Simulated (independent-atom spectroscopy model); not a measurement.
**Microprobe k-ratios of Mn₃B₄**

Material: Mn₃B₄, density 5.987 g/cm³ (from a cell in the Crystallography Open Database). Simulated microprobe data: single-scattering Monte Carlo (8000 tracks, Dirac elastic cross sections, Joy-Luo stopping), k-ratios against notional pure-element standards, absorption on the way out, no fluorescence or Coster-Kronig feeding. H to Be give no line. Absorption of lines under 1 keV comes from tables that are poor there, so their k-ratios are uncertain by tens of per cent; lines near an edge of the matrix are ill-defined too.

Beam 15 keV at normal incidence, take-off angle 52.5°.

```
 line  mass share (%)  k-ratio  k / mass fraction  escaping fraction  mean depth (nm)
Mn Kα            79.2    0.748               0.94               0.99              230
 B Kα            20.8   0.0744               0.36               0.10              340
```

Run: 0.67 s of CPU time on 1 thread of Intel(R) Xeon(R) Processor @ 2.60GHz (shared host), peak memory 0.87 GiB. The time includes the standards where they had not yet been cached.
